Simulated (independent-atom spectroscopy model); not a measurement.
Calculated for a thin film: kinematic factor at the mean atomic weight, Rutherford cross section in the laboratory frame with L'Ecuyer screening, area = atoms × cross section. Energy loss, isotope splitting and nuclear resonances are left out, resolution is ideal, and atoms about as light as the ion give no peak. Conditions: 1.5 MeV ⁴He ions, scattering angle 165°.

**Question.** Which composition gives this spectrum?

```
energy (keV)  relative intensity
         112                0.18
         647                19.6
        1148                31.6
        1304               100.0
```

In this model the signal per atom, relative to the largest, is 0.00180 for the peak at 112, 0.0326 for the peak at 647, 0.316 for the peak at 1148, 1.00 for the peak at 1304.

A. LiCdCoF₆
B. Li₂Cd₂CoF₆
C. Li₂Cd₃CoF₇
D. Li₂Cd₃CoF₆

**Answer.** A. Assignments: 112 Li, 647 F, 1148 Co, 1304 Cd. Intensity over signal per atom gives Li 0.18/0.00180 ≈ 100, F 19.6/0.0326 ≈ 600, Co 31.6/0.316 ≈ 100, Cd 100.0/1.00 ≈ 100, in the ratio 1 : 6 : 1 : 1.
